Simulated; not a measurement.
A starting guess for ZrSi2:

```yaml
crystal:
  lattice:
    - [1.86500, -7.36000, 0.00000]
    - [1.86500, 7.36000, 0.00000]
    - [0.00000, 0.00000, 3.67000]
  atoms:
    - { symbol: Si, position: [0.93900, 0.06100, 0.75000] }
    - { symbol: Si, position: [0.06100, 0.93900, 0.25000] }
    - { symbol: Si, position: [0.25000, 0.75000, 0.75000] }
    - { symbol: Si, position: [0.75000, 0.25000, 0.25000] }
    - { symbol: Zr, position: [0.60400, 0.39600, 0.75000] }
    - { symbol: Zr, position: [0.39600, 0.60400, 0.25000] }
```

Task: What pressure and largest force component does PBEsol (plane waves, PAW) find here?

Result: -4.2 GPa and 0.90 eV/Å.

Task: Cell and atoms are relaxed under the start's symmetry. What changes?

Result: The volume shrinks by 2.8 % and the energy changes by -24 meV/atom; space group Cmcm. Structure at the end of this first relaxation, on a coarse k-mesh:
```yaml
crystal:
  lattice:
    - [1.83926, -7.28790, 0.00000]
    - [1.83926, 7.28790, 0.00000]
    - [0.00000, 0.00000, 3.65239]
  atoms:
    - { symbol: Si, position: [0.94597, 0.05403, 0.75000] }
    - { symbol: Si, position: [0.05403, 0.94597, 0.25000] }
    - { symbol: Si, position: [0.24979, 0.75021, 0.75000] }
    - { symbol: Si, position: [0.75021, 0.24979, 0.25000] }
    - { symbol: Zr, position: [0.60498, 0.39502, 0.75000] }
    - { symbol: Zr, position: [0.39502, 0.60498, 0.25000] }
```

The PBEsol relaxation kept the symmetry of its start. No spin polarisation was allowed.

Potentials: the later of the program's two PAW sets.
